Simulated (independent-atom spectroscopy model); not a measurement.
Calculated: angle-resolved photoelectron peak ratio of a uniform film on a substrate, with effective attenuation lengths from TPP-2M inelastic mean free paths (nominal band gaps) corrected for elastic scattering by the single-scattering albedo, Dirac-Hartree-Slater cross sections, magic-angle geometry in the dipole approximation. Angles are from the surface normal. Film Fe (7.73 g/cm³) on GaAs (5.32 g/cm³), photon energy 9251.7 eV, peaks Fe 1s (film) and As 2s (substrate).

Attenuation lengths: 2.53 nm for the film peak in the film, 7.94 nm for the substrate peak in the film and 11.0 nm in the substrate.

**Question.** The model is R = R∞·[1 − exp(−d/(L_f cos θ))]/exp(−d/(L_s cos θ)), with L_f and L_s the lengths of the film and substrate peaks in the film, and R∞ = 5.680 the ratio of the two bulk signals. How thick is the film?

```
emission angle (°)  film/substrate ratio
                 0                  1.06
                10                  1.08
                20                  1.13
                30                  1.22
                40                  1.37
                45                  1.48
                50                  1.63
                55                  1.81
```

**Answer.** d = 0.49 nm. At normal emission 1 − exp(−d/L_f) = 0.176 and exp(−d/L_s) = 0.940, which gives R ≈ 1.06.
